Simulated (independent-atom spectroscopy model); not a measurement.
X-ray reflectivity of La / IrO₂ / Pt / Sc / Al₂O₃

Simulated: specular X-ray reflectivity by Parratt recursion with Névot-Croce roughness and Henke factors; no beam divergence or background; θ is the grazing angle of incidence, not 2θ. Photon energy 6930.3 eV; layers from the top.

| layer | density (g/cm³) | thickness (nm) | roughness of its top (nm) |
| --- | --- | --- | --- |
| La | 5.7 | 2.84 | 0.55 |
| IrO₂ | 10.92 | 4.04 | 0.2 |
| Pt | 18.79 | 16.6 | 0.67 |
| Sc | 2.58 | 28.4 | 0.48 |
| Al₂O₃ | 3.95 | substrate | 0.7 |

(θ (°), log₁₀ R): (0.070, -0.03), (0.090, -0.03), (0.110, -0.04), (0.130, -0.05), (0.150, -0.06), (0.170, -0.06), (0.190, -0.07), (0.210, -0.08), (0.230, -0.09), (0.250, -0.10), (0.270, -0.11), (0.290, -0.12), (0.310, -0.13), (0.330, -0.14), (0.350, -0.15), (0.370, -0.17), (0.390, -0.18), (0.410, -0.20), (0.430, -0.22), (0.450, -0.24), (0.470, -0.26), (0.490, -0.29), (0.510, -0.32), (0.530, -0.35), (0.550, -0.40), (0.570, -0.47), (0.590, -0.55), (0.610, -0.67), (0.630, -0.84), (0.650, -1.10), (0.670, -1.48), (0.690, -2.00), (0.710, -2.22), (0.730, -1.99), (0.750, -1.81), (0.770, -1.72), (0.790, -1.71), (0.810, -1.77), (0.830, -1.96), (0.850, -2.32), (0.870, -3.09), (0.890, -4.14), (0.910, -2.88), (0.930, -2.52), (0.950, -2.34), (0.970, -2.24), (0.990, -2.22), (1.010, -2.26), (1.030, -2.37), (1.050, -2.52), (1.070, -2.70), (1.090, -2.89), (1.110, -3.08), (1.130, -3.31), (1.150, -3.65), (1.170, -3.74), (1.190, -3.26), (1.210, -2.88), (1.230, -2.66), (1.250, -2.55)

The reflectivity stays below one half from 0.51° on. Away from its ends the grid shows 3 minima deeper than 0.02 in log₁₀ R, and log₁₀ R is -2.5 at 1.25°.
